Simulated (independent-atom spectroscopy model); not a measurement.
# Ion backscattering of HoSnPt

Material: HoSnPt, density 12.618 g/cm³ (from a cell in the Crystallography Open Database). Calculated for a thin film: kinematic factor at the mean atomic weight, Rutherford cross section in the laboratory frame with L'Ecuyer screening, area = atoms × cross section. Energy loss, isotope splitting and nuclear resonances are left out, resolution is ideal, and atoms about as light as the ion give no peak.

Conditions: 2.3 MeV ⁴He ions, scattering angle 120°.

```csv
energy (keV),assignment,relative intensity,kinematic factor,cross section (b/sr)
2079,Sn,41.3,0.9038,4.31
2138,Ho,74.0,0.9298,7.72
2163,Pt,100.0,0.9403,10.4
```
